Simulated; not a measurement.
Relaxed-ion elastic tensor of YbAs (rock salt, Fm-3m) in GPa (Voigt order), the unnamed program at the PBEsol level (PAW); density 8.92 g/cm³, 23.09 Å³ per atom.

```json
[
 {"": "1", "1": "166", "2": "15.2", "3": "15.2", "4": "0.0", "5": "0.0", "6": "0.0"},
 {"": "2", "1": "15.2", "2": "166", "3": "15.2", "4": "0.0", "5": "0.0", "6": "0.0"},
 {"": "3", "1": "15.2", "2": "15.2", "3": "166", "4": "0.0", "5": "0.0", "6": "0.0"},
 {"": "4", "1": "0.0", "2": "0.0", "3": "0.0", "4": "17.3", "5": "0.0", "6": "0.0"},
 {"": "5", "1": "0.0", "2": "0.0", "3": "0.0", "4": "0.0", "5": "17.3", "6": "0.0"},
 {"": "6", "1": "0.0", "2": "0.0", "3": "0.0", "4": "0.0", "5": "0.0", "6": "17.3"}
]
```

Problem. Is the crystal mechanically stable?

Solution. Yes: the smallest eigenvalue of C is 17.3 GPa.

Problem. Work out the Voigt, Reuss and Hill averages.

Solution. K_V = 65.4, K_R = 65.4, K_H = 65.4; G_V = 40.5, G_R = 24.9, G_H = 32.7 GPa.

Problem. Give Young's modulus, Poisson's ratio, Pugh's ratio and the universal anisotropy index.

Solution. E = 9KG/(3K + G) = 84.1 GPa; ν = 0.29; K/G = 2.00 (ductile by the Pugh limit of 1.75); A_U = 5G_V/G_R + K_V/K_R − 6 = 3.11.

Problem. Estimate the sound speeds and the Debye temperature.

Solution. v_l = √((K + 4G/3)/ρ) = 3500 m/s, v_t = √(G/ρ) = 1920 m/s, mean 2140 m/s; Θ = (h/k)(3n/4πV)^(1/3) v_m = 223 K.

Problem. Give the Zener ratio and Young's modulus along [100], [110] and [111].

Solution. A = 2C44/(C11 − C12) = 0.23; 1/E = S11 − 2(S11 − S12 − S44/2)Γ with Γ = 0, 1/4, 1/3 gives 163, 57.8, 47.6 GPa.

Problem. Solve the Christoffel equation for the three sound speeds along [100], [110], [111].

Solution. Eigenvalues of C_ijkl n_j n_l equal ρv². In km/s, slowest first: [100] 1.39, 1.39, 4.31; [110] 1.39, 2.91, 3.48; [111] 2.50, 2.50, 3.15.

The workflow started from an entry of the Crystallography Open Database (COD). Whether it is the stable phase at ambient conditions was not checked. Symmetry was held in the PBEsol relaxation; its stability against distortions is not shown here. The workflow began spin-polarised and lost its moments, whereas Yb³⁺ (4f¹³) in real YbAs carries a local 4f moment; the constants are those of this moment-free state. The 4f shell is in the valence. No Hubbard U is applied. As this level gives no gap, shear constants depend on the k-mesh and smearing (Fermi–Dirac, 0.1 eV here). Scalar-relativistic: spin–orbit coupling is off unless named, which matters more the heavier the elements.

Potentials: the later of the program's two PAW sets.
